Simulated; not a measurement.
With plane-wave PAW PBEsol, AlP in the hexagonal phase (P6_222; Al on 3d, P on 3c) relaxes to a = 3.821 Å, c = 8.633 Å. Its formation energy from the elements is -0.40 eV/atom, with no fitted shifts.

It is gapped at this level: 0.84 eV (indirect). The valence maximum lies at Γ and the conduction minimum at M (3 equivalent valleys). The electron mass is 0.14, 0.40, 1.5 mₑ (principal values). The hole mass is 0.15, 7.9, 7.9 mₑ (principal values).

An equation-of-state fit gives a bulk modulus of 95.7 GPa. The relaxed-ion elastic constants in GPa are C11 = 157, C12 = 55.6, C13 = 66.2, C33 = 182, C44 = 50.0. The elastic constants imply a Debye temperature near 552 K. Perturbation theory gives ε∞ = 12.6 (xx = yy), 14.0 (zz). Letting the ions move raises it to ε0 = 21.8 (xx = yy), 18.0 (zz). Born charges are Al +2.70, P -2.70 e. Without the LO–TO term the highest mode at Γ lies at 468 cm⁻¹.

The start of the workflow was typed in or built on a structure type; neither database checked (COD, Materials Project) lists it. It is not the phase usual at ambient conditions (space group No. 216). The PBEsol relaxation kept the symmetry of its start; its stability against distortions is not shown here. The references are the lowest solids computed at this level, not always the standard phases.

Potentials: the earlier of the program's two PAW sets. The files were generated under PBE; for other functionals the program regenerates the frozen cores, and for LDA and PBEsol the local potential too.
